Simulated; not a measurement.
NiMo2B2 (space group Immm)

```yaml
crystal:
  lattice:
    - [-1.58358, 2.26134, 3.52318]
    - [1.58358, -2.26134, 3.52318]
    - [1.58358, 2.26134, -3.52318]
  atoms:
    - { symbol: Ni, position: [0.00000, 0.00000, 0.00000] }
    - { symbol: B, position: [0.70344, 0.50000, 0.20344] }
    - { symbol: B, position: [0.29656, 0.50000, 0.79656] }
    - { symbol: Mo, position: [0.69968, 0.19968, 0.50000] }
    - { symbol: Mo, position: [0.30032, 0.80032, 0.50000] }
```

The slice is a (001) plane (indices of the conventional cell) through the point (0.000, 0.000, 0.000) (fractional), spanned by u = [011] and v = [101] in vectors of this cell: u (3.17 Å) and v (4.52 Å, at 90° to u). It covers one period; positions are fractions (u, v).

These are PBEsol (plane waves to 420 eV, PAW, scalar-relativistic) values and carry that method's errors. k mesh 13×13×13. These are valence fields of a PAW run, semicore shells included where kept as valence: close to a nucleus they are smooth pseudo fields. NiMo2B2 is run without spin polarisation. NiMo2B2 was relaxed with its symmetry unable to fall.

Three fields on this plane, each scaled to ten steps between its own extremes (0 low, 9 high; the total valence density on a logarithmic scale, the potential cut 8 eV below its top; x marks points blanked near nuclei; v = 0 in the bottom row):

Map A
```
|xxxxx52100125xxxx|
|xxxx9532222359xxx|
|xxxx7544xx4457xxx|
|xx9655xxxxxx5569x|
|55445xxxxxxxx5445|
|22235xxxxxxxx5322|
|11235xxxxxxxx5321|
|01135xxxxxxxx5311|
|11134xxxxxxxx4311|
|112245xxxxxx54221|
|2222346xxxx643222|
|22223456776543222|
|2222346xxxx643222|
|112245xxxxxx54221|
|11134xxxxxxxx4311|
|01135xxxxxxxx5311|
|11235xxxxxxxx5321|
|22235xxxxxxxx5322|
|55445xxxxxxxx5445|
|xx9655xxxxxx5569x|
|xxxx7544xx4457xxx|
|xxxx9532222359xxx|
|xxxxx52100125xxxx|
|xxxxx52000025xxxx|
```

Map B
```
|xxxxx06899860xxxx|
|xxxx0256666520xxx|
|xxxx0231xx1320xxx|
|xx0021xxxxxx1200x|
|00243xxxxxxxx3430|
|66762xxxxxxxx2676|
|88862xxxxxxxx2688|
|88862xxxxxxxx2688|
|77764xxxxxxxx4677|
|667752xxxxxx25776|
|5567652xxxx256765|
|55677631001367765|
|5567652xxxx256765|
|667752xxxxxx25776|
|77764xxxxxxxx4677|
|88862xxxxxxxx2688|
|88862xxxxxxxx2688|
|66762xxxxxxxx2676|
|00343xxxxxxxx3420|
|xx0021xxxxxx1200x|
|xxxx0231xx1320xxx|
|xxxx0256666520xxx|
|xxxxx06899860xxxx|
|xxxxx06999960xxxx|
```

Map C
```
|xxxxx01233210xxxx|
|xxxx0134554310xxx|
|xxxx1367xx7631xxx|
|xx0036xxxxxx6300x|
|00026xxxxxxxx6200|
|11258xxxxxxxx8521|
|23468xxxxxxxx8643|
|23468xxxxxxxx8643|
|23467xxxxxxxx7643|
|223578xxxxxx87532|
|2234678xxxx876432|
|22345789999875432|
|2234678xxxx876432|
|223578xxxxxx87532|
|23467xxxxxxxx7643|
|23468xxxxxxxx8643|
|23468xxxxxxxx8643|
|11258xxxxxxxx8521|
|00026xxxxxxxx6200|
|xx0036xxxxxx6300x|
|xxxx1367xx7631xxx|
|xxxx0134554310xxx|
|xxxxx01233210xxxx|
|xxxxx00122100xxxx|
```

Question: Assign the maps to these fields: electron localisation function (ELF); valence electron density; electrostatic potential energy of an electron, from the cell's mean.

Answer: A is the valence electron density; B is the electrostatic potential energy of an electron, from the cell's mean; C is the electron localisation function (ELF).
